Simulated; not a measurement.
PbI$_{2}$ (CdI2 type)

```yaml
crystal:
  lattice:
    - [4.55992, 0.00000, 0.00000]
    - [-2.27996, 3.94901, 0.00000]
    - [0.00000, 0.00000, 7.05391]
  atoms:
    - { symbol: Pb, position: [0.00000, 0.00000, 0.00000] }
    - { symbol: I, position: [0.33333, 0.66667, 0.26672] }
    - { symbol: I, position: [0.66667, 0.33333, 0.73328] }
```

The slice is a (-1 1 0 2) plane (indices of the conventional cell) through the point (0.000, 0.000, 0.000) (fractional), spanned by u = [110] and v = [1 -1 1] in vectors of this cell: u (4.56 Å) and v (10.59 Å, at 90° to u). It covers one period; positions are fractions (u, v).

The numbers are results of r2SCAN+rVV10 (plane waves to 500 eV, PAW, scalar-relativistic), not measurements. k mesh 8×8×5. Inside the PAW spheres the values are not all-electron values, and peaks at nuclei hang on which shells count as valence. PbI2 was relaxed with its symmetry unable to fall. Spin-orbit coupling is left out, though I and Pb are heavy.

Problem. Predict the map of the electrostatic potential energy of an electron, from the cell's mean on the slice.

Solution. 
```
|xx057750x|
|003788730|
|457888875|
|016899861|
|xx079970x|
|xx079970x|
|xx079970x|
|006999960|
|789999998|
|999999999|
|789999998|
|006999960|
|xx079970x|
|xx079970x|
|xx079970x|
|016899861|
|457888875|
|003788730|
|xx057750x|
|xx047740x|
```
Scale: ten equal steps from -3.00 (start of '0') to 5.60 (end of '9'), in the order '0123456789'. Values: electrostatic potential energy of an electron, from the cell's mean, in eV. The map has 9 points along u (one character each, u = 0 at the left) and 20 along v (v = 0 in the bottom row). Points within 1 Å of a nucleus are blanked (x), as the pseudised field means little there. Values under -3 eV are set to -3. The zero, the cell's mean, hangs on the PAW cores.
